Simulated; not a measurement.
The relaxed structure here is a generated cell of ZnCu: the first start was made by placing the elements on the sites of a structure type, and the end was not matched to a known phase here, so it may be hypothetical. Known forms of ZnCu include space group No. 221.

One stationary structure of ZnCu. The numbers are results of PBE (plane waves to 420 eV, PAW, scalar-relativistic), not measurements.

```
CELL_PARAMETERS angstrom
     -1.79625     1.79625     8.94521
      1.79625    -1.79625     8.94521
      1.79625     1.79625    -8.94521
ATOMIC_POSITIONS crystal
  Zn 0.31293 0.31293 0.00000
  Zn 0.43707 0.93707 0.50000
  Zn 0.68707 0.68707 0.00000
  Zn 0.06293 0.56293 0.50000
  Cu 0.17379 0.17379 0.00000
  Cu 0.57621 0.07621 0.50000
  Cu 0.82621 0.82621 0.00000
  Cu 0.92379 0.42379 0.50000
```

Determine the symmetry and give the standard cell with its independent sites.

Space group I4₁/amd, origin choice 1 (No. 141); a = 3.5925 Å, b = 3.5925 Å, c = 17.8904 Å, α = 90.00°, β = 90.00°, γ = 90.00°

```csv
atom,site,symmetry,x,y,z
Zn,8e,2mm.,0.0000,0.0000,0.3129
Cu,8e,2mm.,0.0000,0.0000,0.1738
```

This is the AFLOW prototype AB_tI16_141_e_e (B_g, as in BMo).

Give the shortest distances between elements (the closest pairs, up to four, under 3.6 Å).

Cu–Zn 2.49 Å; Cu–Cu 2.50 Å; Zn–Zn 2.86 Å.

```json
{
  "volume_per_atom": "14.43 Å³",
  "band_gap": "no gap (metallic)",
  "Density of states at the Fermi level": "about 0.33 states/eV/atom (0.05 eV Fermi–Dirac broadening, 18×18×18 k-mesh)"
}
```

No spin polarisation in the result.

The run could not lose the symmetry of its start, so the end can be a saddle point.
